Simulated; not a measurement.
# K₄I₂O₉: ³⁹K NMR of the central transition

Cell: an entry of the Crystallography Open Database (COD), its atoms then relaxed with PBE in this cell.

Space group P6_3/mmc (No. 194); a = 6.2100, c = 15.3600 Å, γ = 120.00°.

```csv
site,Wyckoff,site symmetry,x,y,z
K1,2b,-6m2,0.0000,0.0000,0.2500
K3,2a,-3m.,0.0000,0.0000,0.0000
K5,4f,3m.,0.3333,0.6667,0.0929
I,4f,3m.,0.3333,0.6667,0.6559
O13,12k,.m.,0.1847,0.3693,0.5994
O25,6h,mm2,0.5315,0.0631,0.2500
```

One atom of each set is listed.

The numbers come from a DFT calculation (PBE, plane waves and PAW, scalar-relativistic, 420 eV cutoff, Γ-centred 4×4×2 k-points, Fermi–Dirac smearing 0.02 eV).

³⁹K has I = 3/2 and Q = 60.30 mb (Pyykkö 2018); at 28.2 T its Larmor frequency is ν₀ = 56.1 MHz. Only the quadrupole interaction is simulated: positions count from each site's isotropic chemical shift, and J coupling is left out, as are shift anisotropy and dipolar coupling, which fast spinning averages.

Problem. Simulate the second-order pattern (fast magic-angle spinning, Gaussian broadening 0.08 kHz) of site K5 (12 O at 3.11–3.36 Å).

Solution. The calculation gives C_Q = 1.39 MHz and η = 0.00, so ν_Q = 0.696 MHz and the centre of gravity lies at -15.4 ppm (-0.865 kHz).

offset (kHz), height and a bar:
```
   -2.237          0 
   -2.148          4 #
   -2.060          6 ##
   -1.972          6 ##
   -1.884          6 ##
   -1.795          6 ##
   -1.707          7 ##
   -1.619          7 ##
   -1.531          7 ##
   -1.442         11 ###
   -1.354         75 ######################
   -1.266         74 ######################
   -1.178         53 ################
   -1.089         47 ##############
   -1.001         44 #############
   -0.913         43 #############
   -0.825         43 #############
   -0.736         44 #############
   -0.648         47 ##############
   -0.560         53 ################
   -0.472         64 ###################
   -0.383        100 ##############################
   -0.295         81 ########################
   -0.207          2 #
```

An axis of threefold or higher order runs through K5, so V_zz lies along it and η is zero.

The database entry as given showed forces above 3 eV/Å or a pressure above 30 GPa, though relaxing it moves no atom far.

Time and hardware: the run behind this (30 atoms in its input) took 4.1 min on one thread of Arm Neoverse V1. Launch command: `dft run input.yaml --threads 1 --pin off --max-ram 3072MiB --backend cpu --events-out ev --progress --plain --runs-dir out`. The host was shared, so the time is rough. The program was a development build.
